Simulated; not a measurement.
# Two states of MnCl$_{2}$

```yaml
crystal:
  lattice:
    - [5.95163, 0.00000, 0.00000]
    - [0.00000, 5.95163, 0.00000]
    - [0.00000, 0.00000, 3.91231]
  atoms:
    - { symbol: Mn, position: [0.00000, 0.00000, 0.00000] }
    - { symbol: Mn, position: [0.50000, 0.50000, 0.50000] }
    - { symbol: Cl, position: [0.30400, 0.30400, 0.00000] }
    - { symbol: Cl, position: [0.69600, 0.69600, 0.00000] }
    - { symbol: Cl, position: [0.80400, 0.19600, 0.50000] }
    - { symbol: Cl, position: [0.19600, 0.80400, 0.50000] }
```

Method: r2SCAN; PAW, plane waves to 500 eV, 4×4×6 Γ-centred mesh, fermi-dirac occupations (width 0.1 eV), atoms fixed.

State A: Mn1 up, Mn2 up (collinear spin). State B: Mn1 up, Mn2 down (collinear spin).

**Question.** Which state is lower, and how do they differ?

**Answer.** State B is lower by 14.8 meV an atom at zero smearing.

| state | free energy (meV/atom) | largest moment in a small sphere (μB) | net moment (μB/cell) | gap on mesh (eV) | pressure (GPa) | largest force (eV/Å) |
| --- | --- | --- | --- | --- | --- | --- |
| A | 14.8 | 4.50 | 10.00 | 2.65 | -1.0 | 0.02 |
| B | 0.0 | 4.46 | 0.00 | 3.20 | -1.6 | 0.05 |

Origin: a known structure type with other elements, at an estimated volume, so it need not be a known compound.

Of two timed runs behind this (inputs of 6 atoms), the shorter took 82 s of wall time and the longer 1.9 min, on one thread (processor not recorded). The program was a development build.
